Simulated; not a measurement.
The relaxed structure here is a generated cell of Pd: the first start was made by placing the elements on the sites of a structure type, and the end was not matched to a known phase here, so it may be hypothetical. Known forms of Pd include space group No. 225.

The end point of a relaxation of Pd. Space group I4₁/amd (No. 141), AFLOW prototype A_tI4_141_a (A5, as in Sn). Method: r2SCAN (plane waves to 500 eV, PAW, scalar-relativistic).

```xyz
2
Lattice="-2.4854 2.4854 1.3331 2.4854 -2.4854 1.3331 2.4854 2.4854 -1.3331" Properties=species:S:1:pos:R:3 pbc="T T T"
Pd     0.0000     2.4854     0.6666
Pd     0.0000     0.0000     0.0000
```

```json
{
  "volume_per_atom": "16.47 Å³",
  "band_gap": "no gap (metallic)",
  "Density of states at the Fermi level": "about 1.1 states/eV/atom (0.05 eV Fermi–Dirac broadening, 20×20×20 k-mesh)",
  "shortest_distances": "Pd–Pd 2.57 Å",
  "k-mesh": "20×20×20"
}
```

The run was made without spin polarisation, so whether r2SCAN would give this cell a magnetic moment was not tested.

The run could not lose the symmetry of its start: the end is stationary, and may be a saddle point rather than a minimum.

All atoms sit on sites fixed by symmetry, so only the cell could relax.
